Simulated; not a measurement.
The cell whose phonons are given is a generated cell of ScSi: the first start was made by placing the elements on the sites of a structure type, and the end was not matched to a known phase here, so it may be hypothetical.

Phonons of a relaxed structure of ScSi by density-functional perturbation theory (low response-accuracy setting, no LO–TO term) at Γ and zone-boundary points with q components 0 or ½ of the primitive reciprocal vectors. Calculation: PBE (plane waves to 420 eV, PAW, scalar-relativistic). Γ-centred k-mesh 14×14×14, Fermi–Dirac smearing 0.05 eV. The values are rounded to 5 cm⁻¹; in metals and narrow-gap cells they move by 10 % and more with mesh and smearing.

```
CELL_PARAMETERS angstrom
      3.31916     0.00000     0.00000
      0.00000     3.31916     0.00000
      0.00000     0.00000     3.31916
ATOMIC_POSITIONS crystal
  Sc 0.00000 0.00000 0.00000
  Si 0.50000 0.50000 0.50000
```

Space group Pm-3m (No. 221), CsCl type.

```tsv
q	wavenumbers (cm⁻¹; i marks imaginary)
Γ	0 (×3), 235 (×3)
X (½, 0, 0)	15 (×2), 170 (×2), 210 (×2)
M (½, ½, 0)	25 (×2), 80, 180, 280 (×2)
R (½, ½, ½)	95 (×3), 185 (×3)
```

No instability shows at these points (nothing beyond 15i cm⁻¹, the threshold used here). Other wavevectors were not sampled, so this does not prove stability.

No spin polarisation in the result. The relaxed primitive cell holds an odd number of electrons. A magnetic state may lie lower.
